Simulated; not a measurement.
A starting guess for TiGe:

```xyz
8
Lattice="3.6833 0.0000 0.0000 -1.8416 3.1898 0.0000 0.0000 0.0000 12.4260" Properties=species:S:1:pos:R:3 pbc="T T T"
Ti     0.0000     2.1265     1.5533
Ti     1.8416     1.0633     7.7663
Ti     1.8416     1.0633    10.8728
Ti     0.0000     2.1265     4.6598
Ge     0.0000     0.0000     0.0000
Ge     0.0000     0.0000     6.2130
Ge     0.0000     2.1265     9.3195
Ge     1.8416     1.0633     3.1065
```

What pressure and largest force component does PBE (plane waves, PAW) find here?

-2.1 GPa and 0.70 eV/Å.

Cell and atoms are relaxed under the start's symmetry. What changes?

The volume shrinks by 3.2 % and the energy changes by -21 meV/atom; space group P6_3/mmc. Structure at the end of this first relaxation, on a coarse k-mesh:
```xyz
8
Lattice="3.5610 0.0000 0.0000 -1.7805 3.0839 0.0000 0.0000 0.0000 12.8715" Properties=species:S:1:pos:R:3 pbc="T T T"
Ti     0.0000     2.0559     1.5491
Ti     1.7805     1.0280     7.9848
Ti     1.7805     1.0280    11.3224
Ti     0.0000     2.0559     4.8867
Ge     0.0000     0.0000     0.0000
Ge     0.0000     0.0000     6.4357
Ge     0.0000     2.0559     9.6536
Ge     1.7805     1.0280     3.2179
```

The cell is a constructed one: a structure type filled with these elements; neither database checked (COD, Materials Project) lists it. Whether it is the stable phase at ambient conditions was not checked. The cell was relaxed with PBE under the symmetry of its start; its stability against distortions is not shown here. No spin polarisation was allowed.

Potentials: the later of the program's two PAW sets.
